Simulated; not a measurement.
An input:

Input:
```yaml
crystal:
  lattice:
    - [3.5546763265, -2.1224119018, 0.0]
    - [3.5546763265, 2.1224119018, 0.0]
    - [0.0, 0.0, 8.7604715272]
  atoms:
    - { symbol: Br, position: [0.6402556812, 0.3597443188, 0.3841430749] }
    - { symbol: Br, position: [0.8597443188, 0.1402556812, 0.8841430749] }
    - { symbol: Br, position: [0.1402556812, 0.8597443188, 0.1158569251] }
    - { symbol: Br, position: [0.3597443188, 0.6402556812, 0.6158569251] }
kpoints:
  mp_grid: { grid: [8, 8, 3] }
hamiltonian:
  xc: r2scan
  pseudopotentials: { paw: { folder: ./paw }, kind: paw }
scf:
  occupations: { method: gaussian, width: 0.01 }
relax:
  f_tol: 0.01
  max_steps: 60
  cell: { stress_tol: 0.008 }
output: { eigenvalues: true }
```

**Question.** How many symmetry operations and irreducible k-points will the run report?

**Answer.** 8 operations, 42 of 192 k-points.

**Question.** With a cutoff of 500 eV, how many plane waves at Γ?

**Answer.** 3365.

It took about 20 core-seconds (a rough figure) on shared server cores.

Space group Cmce (molecular I2 type). Symmetry was held in the r²SCAN relaxation. The substance is a gas or liquid at ambient conditions; this is its low-temperature solid. A crystal of weakly bound units computed without a dispersion correction: the cell and the soft elastic constants depend strongly on that.

Potentials: the earlier of the program's two PAW sets. The files were generated under PBE; for other functionals the program regenerates the frozen cores, and for LDA and PBEsol the local potential too.

The program is a plane-wave DFT code.
